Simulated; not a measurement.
Au (hcp (Mg type), space group No. 194) at seven volumes, the unnamed program at the r²SCAN+D4 level (PAW), shape and atoms relaxed at each. One row is withheld.

```tsv
V (Å³/atom)	P (GPa)
15.821	19.61
16.342	11.68
16.864	5.22
17.385	0.00
17.907	-4.24
18.428	?
18.950	-10.46
```

**Question.** Fit the shown pressures and predict the withheld one.

**Answer.** P = (3/2)B₀(x^(7/2) − x^(5/2))[1 + (3/4)(B′ − 4)(x − 1)] with x = (V₀/V)^(2/3). Least squares on the six rows gives V₀ = 17.385 Å³/atom, B₀ = 157 GPa, B′ = 5.98. At V = 18.428, x = 0.9619 and P = -7.68 GPa. The run itself gave -7.69 GPa.

The cells are hcp (P6_3/mmc) to within a very small orthorhombic strain, except at the largest volume, where the cell relaxed to a clearly distorted orthorhombic one (Cmcm). The workflow started from a Materials Project entry (that database holds measured and hypothetical structures alike); the Crystallography Open Database files this formula in space group No. 194, but the cells were not matched. It is not the phase usual at ambient conditions (space group No. 225). The cell was relaxed with r²SCAN+D4 under the symmetry of its start; whether a distortion of lower symmetry lowers the energy is not shown. The pairwise dispersion correction was not fitted to metals. Scalar-relativistic: spin–orbit coupling is off unless named, which matters more the heavier the elements.

Potentials: the later of the program's two PAW sets.
